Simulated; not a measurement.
One stationary structure of Be. Space group P6₃/mmc (No. 194), hcp (Mg type). These are r2SCAN (plane waves to 500 eV, PAW, scalar-relativistic) values and carry that method's errors.

```cif
data_Be2
_chemical_formula_sum 'Be2'
_space_group_name_H-M_alt 'P63/mmc'
_space_group_IT_number 194
_space_group_name_Hall '-P 6c 2c'
_cell_length_a 2.26312
_cell_length_b 2.26312
_cell_length_c 3.56311
_cell_angle_alpha 90.000
_cell_angle_beta 90.000
_cell_angle_gamma 120.000
loop_
_atom_site_label
_atom_site_type_symbol
_atom_site_symmetry_multiplicity
_atom_site_Wyckoff_symbol
_atom_site_fract_x
_atom_site_fract_y
_atom_site_fract_z
_atom_site_occupancy
Be1 Be 2 c 0.33333 0.66667 0.25000 1
```

| Quantity | Result |
|---|---|
| Volume per atom | 7.90 Å³ |
| Band gap | no gap (metallic) |
| Density of states at the Fermi level | about 0.037 states/eV/atom (0.05 eV Fermi–Dirac broadening, 23×23×13 k-mesh) |
| Shortest distances | Be–Be 2.21 Å |
| k-mesh | 23×23×13 |

No spin polarisation in the result.

The run could not lose the symmetry of its start.

It was reached from a disturbed copy of a Im-3m (No. 229) cell (bcc (W type)), against which it lies -0.10 eV/atom.
